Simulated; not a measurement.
## Relaxation of TeAu2

All numbers below come from an electronic-structure code, DFT r2SCAN, scalar-relativistic, plane waves, PAW. (500 eV cutoff, 6×6×6 k-mesh, Gaussian smearing of 0.02 eV, no spin polarisation)

What was changed in Au2S: S → Te on all its sites, cell and atoms relaxed.

Spin–orbit coupling is left out, which can shift energies with elements as heavy as these.

Command:

```bash
dft run input.yaml --threads 1 --pin off --max-ram 2560MiB --backend cpu --events-out ev --progress --plain --runs-dir out
```

Input:

```yaml
crystal:
  lattice:
    - [5.8922707975, 0.0, 0.0]
    - [0.0, 5.8922707975, 0.0]
    - [0.0, 0.0, 5.8922707975]
  atoms:
    - { symbol: Te, position: [0.0, 0.0, 0.0] }
    - { symbol: Te, position: [0.5, 0.5, 0.5] }
    - { symbol: Au, position: [0.25, 0.25, 0.25] }
    - { symbol: Au, position: [0.25, 0.75, 0.75] }
    - { symbol: Au, position: [0.75, 0.75, 0.25] }
    - { symbol: Au, position: [0.75, 0.25, 0.75] }
basis:
  ecutwfc: 500
kpoints:
  mp_grid: { grid: [6, 6, 6] }
hamiltonian:
  xc: r2scan
scf:
  occupations: { method: gaussian, width: 0.02 }
output:
  forces: true
  stress: true
  eigenvalues: true
relax:
  adjacent_minimum: "off"
  f_tol: 0.01
  max_steps: 60
  cell: { stress_tol: 0.1 }
```

F is the free energy. Steps run on the plane waves of an earlier cell, but the last one, and at times one on the way, on a freshly chosen basis, so a repeated geometry can differ a little in energy.

Steps:

```json
{"step": "1", "F − F(1) (eV)": "0.0000", "largest force component (eV/Å)": "0.000", "V (Å³/atom)": "34.095", "P (GPa)": "0.42"}
{"step": "2", "F − F(1) (eV)": "-0.0003", "largest force component (eV/Å)": "0.000", "V (Å³/atom)": "34.571", "P (GPa)": "-0.31"}
{"step": "3", "F − F(1) (eV)": "-0.0018", "largest force component (eV/Å)": "0.000", "V (Å³/atom)": "34.368", "P (GPa)": "-0.01"}
{"step": "4", "F − F(1) (eV)": "-0.0021", "largest force component (eV/Å)": "0.000", "V (Å³/atom)": "34.368", "P (GPa)": "0.00"}
```

Relaxed structure:

```xyz
6
Lattice="5.9079 0.0000 0.0000 0.0000 5.9079 0.0000 0.0000 0.0000 5.9079" Properties=species:S:1:pos:R:3 pbc="T T T"
Te    0.0000    0.0000    0.0000
Te    2.9540    2.9540    2.9540
Au    1.4770    1.4770    1.4770
Au    1.4770    4.4309    4.4309
Au    4.4309    4.4309    1.4770
Au    4.4309    1.4770    4.4309
```

It takes space group Pn-3m (No. 224, cubic). Conventional cell: a = 5.908 Å, b = 5.908 Å, c = 5.908 Å, α = 90.00°, β = 90.00°, γ = 90.00°. Te (site symmetry -43m) has 4 Au at 2.56 Å as nearest neighbours. Around Au (site symmetry -3m) lie 2 Te at 2.56 Å.

The run converged. It took 4 min on 1 thread of Arm Neoverse N1, on a shared host, peak memory 0.95 GiB.